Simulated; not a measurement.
Settings compared: Cs2TlO2

Run with:

```bash
dft run input.yaml --threads 1 --pin off --max-ram 2560MiB --backend cpu --events-out ev --progress --plain --runs-dir out
```

Input:

```yaml
crystal:
  lattice:
    - [0.0, 4.169661, 0.0]
    - [4.169661, 0.0, 0.0]
    - [2.08483, 2.08483, -7.172239]
  atoms:
    - { symbol: Tl, position: [0.0, 0.0, 0.0] }
    - { symbol: O, position: [0.1387, 0.1387, 0.7226] }
    - { symbol: O, position: [0.8613, 0.8613, 0.2774] }
    - { symbol: Cs, position: [0.333, 0.333, 0.334] }
    - { symbol: Cs, position: [0.667, 0.667, 0.666] }
  symmetry: { tolerance: 0.0003 }
kpoints:
  mp_grid: { grid: [5, 5, 5], shift: [0, 0, 0] }
magnetization:
  spin_polarized: false
scf:
  occupations: { method: fermi_dirac }
hamiltonian:
  pseudopotentials: { kind: paw }
  xc: pbe
basis:
  ecutwfc: 420
output:
  forces: true
  stress: true
  eigenvalues: true
```

Origin of the cell: a known structure type with other elements, at an estimated volume, so it need not be a known compound.

The smearing width isn't typed, so it takes its default of 0.1 eV.

Output of this run (shortened):

```
SCF iter   1: F=—  HF=-23919.134400 eV  Δρ=2.77e-3  dr2=7.44e-3
SCF iter   2: F=—  HF=-23919.134288 eV  Δρ=1.48e-3  dr2=3.51e-3
SCF iter   3: F=—  HF=-23919.134511 eV  Δρ=4.16e-4  dr2=7.64e-4
SCF iter   4: F=—  HF=-23919.134517 eV  Δρ=2.06e-4  dr2=1.70e-4
SCF iter   5: F=—  HF=-23919.134508 eV  Δρ=7.57e-5  dr2=1.55e-5
SCF iter   6: F=—  HF=-23919.134455 eV  Δρ=2.48e-5  dr2=3.22e-6
SCF iter   7: F=—  HF=-23919.134455 eV  Δρ=1.11e-5  dr2=6.00e-7
SCF iter   8: F=-23919.134455 eV  HF=-23919.134455 eV  Δρ=3.98e-6  dr2=2.64e-8
SCF 1 converged in 8 iterations: F = -23919.134455 eV  dr2 = 2.64e-8
SCF converged after 8 iterations
Free energy (F): -23919.134455 eV
Harris-Foulkes:  -23919.134455 eV  (|F-HF|=1.92e-8)
Internal energy: -23919.057267 eV  (E = F + TS)
E sigma→0 (E₀):  -23919.095861 eV
Entropy (-TS):   -0.077188 eV (-15.438 meV/atom)
Fermi energy:    8.621660 eV
--- Per-component energies (eV) ---
  E_band       = -64.982171
  E_kinetic    = 977.322673
  E_local      = -2325.949618  (includes V_loc(G=0)·N_el)
  E_nonlocal   = 474.525330
  E_hartree    = 892.907804
  E_xc         = -729.237380
  E_vxc        = -586.812781  (∫ρ·V_xc dr)
  E_paw        = -20616.412482  (= ΣΔE_a)
  E_vpaw       = -389.888281  (= ΣTr[D̂ρ^β])
  E_aug_tail   = 0.004774  (compensation charges beyond the density's cutoff)
  E_ewald      = -2592.218369
  E_smearing   = -0.077188  (= −TS)
  Σ components = -23919.134455   (vs F -23919.134455, Δ=0.00e0)
--- Forces (eV/Å), atoms counted from 1 ---
  atom   1  Tl     0.000000     0.000000     0.000000
  atom   2  O      0.000000     0.000000     0.932630
  atom   3  O     -0.000000    -0.000000    -0.932630
  atom   4  Cs    -0.000000    -0.000000    -0.004076
  atom   5  Cs     0.000000     0.000000     0.004076
  max |Σ_I F_I| component: 3.33e-16 eV/Å
--- Stress (GPa, compression-positive) ---
        5.717622       0.000000       0.000000
        0.000000       5.717622       0.000000
        0.000000       0.000000      12.615638
  P = ⅓ Tr σ = 8.0170 GPa (80.170 kbar)
```

The same input was run again with these changes:

1. `basis.ecutwfc` 420 → "700 eV"
2. `scf.eigensolver.kind` default → davidson
3. `basis.xc_grid` default → 3
4. `hamiltonian.hubbard` default → { sites: [{ species: O, l: p, u_eff: 40.0 }] }; `scf.max_iter` default → 50

```csv
run,end,SCF iterations,P (GPa),max force component (eV/Å),moment (μB),ΔE(σ→0) (meV/atom)
base,converged,8,8.02,0.933,–,0
1,converged,8,8.02,0.931,–,-3.03
2,converged,8,8.02,0.933,–,0.00
3,converged,8,8.02,0.933,–,0.00
4,converged,11,4.80,0.477,–,–
```

Energies are compared only where functional, datasets, charge and starting cell are the same.

Not properties of the system: run 4 (an enormous U).

Caveats of the base run: no moments, though an odd count or open d shells may carry them; no spin-orbit coupling, though heavy elements are present; the k mesh is coarse if the cell is a metal.

The base run took 2.3 s on 1 thread of Intel(R) Xeon(R) 6975P-C (Granite Rapids), on a shared host, peak memory 0.42 GiB, from the program's own first density.
